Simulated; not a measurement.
The cell whose phonons are given is a generated cell of Mo2C: the first start was made by placing the elements on the sites of a structure type, and the end was not matched to a known phase here, so it may be hypothetical.

Phonons of a relaxed structure of Mo2C by density-functional perturbation theory (low response-accuracy setting, no LO–TO term) at the zone centre. The numbers are results of PBEsol (plane waves to 420 eV, PAW, scalar-relativistic), not measurements. Γ-centred k-mesh 10×10×6, Fermi–Dirac smearing 0.05 eV. The values are rounded to 5 cm⁻¹; in metals and narrow-gap cells they move by 10 % and more with mesh and smearing.

```
CELL_PARAMETERS angstrom
      4.49148     0.00000     0.00000
     -2.24574     3.88973     0.00000
      0.00000     0.00000     6.21451
ATOMIC_POSITIONS crystal
  C  0.50000 0.00000 0.00000
  C  0.50000 0.50000 0.33333
  C  0.00000 0.50000 0.66667
  Mo 0.17551 0.35102 0.00000
  Mo 0.82449 0.17551 0.33333
  Mo 0.64898 0.82449 0.66667
  Mo 0.82449 0.64898 0.00000
  Mo 0.17551 0.82449 0.33333
  Mo 0.35102 0.17551 0.66667
```

Space group P6₂22 (No. 180), AFLOW prototype AB2_hP9_180_d_j (C40, as in CrSi2).

Q: Are there soft modes? Where, and how strong?

A: It is dynamically unstable: imaginary modes at Γ (200i cm⁻¹).

Q: Give the phonon wavenumbers.

A: 
```
q                                                                                      wavenumbers (cm⁻¹; i marks imaginary)
-  -------------------------------------------------------------------------------------------------------------------------
Γ  200i, 145i (×2), 95i, 35i, 0 (×3), 50 (×2), 90 (×3), 140 (×2), 145 (×2), 185 (×2), 225, 235, 245, 265, 305 (×2), 355 (×2)
```

Q: The atoms are displaced along the most unstable mode at Γ (largest move 0.15 Å) and cell and atoms are relaxed. What results?

A: The pattern moves C by 1.00, Mo by 0.10 (largest amplitude of each element, relative to the largest of all) and lowers the symmetry to P3₂21 (No. 154) in a cell of 9 atoms. On relaxation it does not go back: it reaches P3₂21 (No. 154), 0.62 eV/atom below the parent; volume +2.1 %.

The relaxed end structure, a generated cell of Mo$_{2}$C that may be hypothetical too, has the trigonal space group P3₂21 (No. 154), Pearson symbol hP9. Cell: a = b = 4.813 Å, c = 5.526 Å, α = β = 90.00°, γ = 120.00°. C on 3a is coordinated by 4 Mo at 2.064–2.076 Å and 2 Mo at 2.639 Å and 2 Mo at 2.868 Å. Mo on 6c sees 2 C at 2.064–2.076 Å and 1 C at 2.639 Å and 1 C at 2.868 Å and 1 Mo at 2.585 Å and 6 Mo at 2.754–2.927 Å. (Neighbours: up to the widest gap in distance over summed covalent radii, below 1.35, at either atom; cation-cation and far metal-metal contacts left out.)

All runs were made without spin polarisation, so magnetic order was not tested.
